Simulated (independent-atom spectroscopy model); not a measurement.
Simulated without chemical shifts from Dirac-Slater cross sections, dipole angular factors and TPP-2M paths; analyser transmission is flat. The TPP-2M gap parameter is set to 0, which shortens the paths if the solid is an insulator. Listed are full shells bound by more than 14 eV, with kinetic energy above 150 eV and area above 1 % of the strongest (a doublet is listed only if both partners pass the cuts on binding and kinetic energy, and then whole if its stronger partner passes 1 %); Auger lines and the 2s levels of N, O and F are left out, and shallow levels are bands in real solids. Conditions: photon energy 1486.7 eV, 54.7° between source and analyser; density 2.395 g/cm³.

Question: Which composition gives this spectrum?

| binding energy (eV) | relative intensity |
| --- | --- |
| 18.3 | 16.3 |
| 34.8 | 12.8 |
| 41.7 | 53.7 |
| 141.2 | 75.5 |
| 146.2 | 39.1 |
| 188.0 | 6.6 |
| 204.7 | 36.1 |
| 294.6 | 100.0 |
| 297.3 | 51.2 |
| 378.6 | 83.9 |

In this model the signal per atom, relative to the largest, is 0.883 for the peak at 294.6, 1.00 for the peak at 141.2, 0.175 for the peak at 188.0.

A. K₂B₃As₂
B. K₃BAs₂
C. K₂B₃As₃
D. K₂BAs

Answer: B. Assignments: 18.3 K 3p, 34.8 K 3s, 41.7 As 3d, 141.2 As 3p3/2, 146.2 As 3p1/2, 188.0 B 1s, 204.7 As 3s, 294.6 K 2p3/2, 297.3 K 2p1/2, 378.6 K 2s. Intensity over signal per atom gives K 100.0/0.883 ≈ 110, As 75.5/1.00 ≈ 75, B 6.6/0.175 ≈ 38, in the ratio 3 : 2 : 1.
